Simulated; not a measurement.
ZrO₂ in space group Pbca (No. 61; Zr on 8c, O on 8c, O on 8c) at seven volumes, plane-wave PAW PBEsol, shape and atoms relaxed at each. One row is withheld.

| V (Å³/atom) | P (GPa) | gap on the k-mesh (eV) |
|---|---|---|
| 10.137 | 22.54 | 3.93 |
| 10.471 | 14.51 | 3.97 |
| 10.805 | ? | ? |
| 11.140 | 0.00 | 3.76 |
| 11.474 | -6.17 | 3.63 |
| 11.808 | -11.49 | 3.53 |
| 12.142 | -15.84 | 3.47 |

Q: Fit the shown pressures and predict the withheld one.

A: P = (3/2)B₀(x^(7/2) − x^(5/2))[1 + (3/4)(B′ − 4)(x − 1)] with x = (V₀/V)^(2/3). Least squares on the six rows gives V₀ = 11.138 Å³/atom, B₀ = 211 GPa, B′ = 2.88. At V = 10.805, x = 1.0204 and P = 6.69 GPa. The run itself gave 6.93 GPa.

Q: Do the same for the gap.

A: A parabola in y = ln(V/V₀) gives E_g = 3.76 + (-3.0)y + (-8)y² eV; at y = -0.0304 that is 3.84 eV. The run gave 3.88 eV, so a parabola does not follow the gap closely over this range. The miss alone does not tell whether the band edges move to other bands or points.

The workflow started from a Materials Project entry (that database holds measured and hypothetical structures alike); the Crystallography Open Database copy checked does not list it. It is not the phase usual at ambient conditions (space group No. 14). The cell was relaxed with PBEsol under the symmetry of its start; whether a distortion lowers the energy is not shown. The run is not spin-polarised. Spin–orbit coupling is left out wherever it is not named.

Potentials: the earlier of the program's two PAW sets. The files were generated under PBE; for other functionals the program regenerates the frozen cores, and for LDA and PBEsol the local potential too.
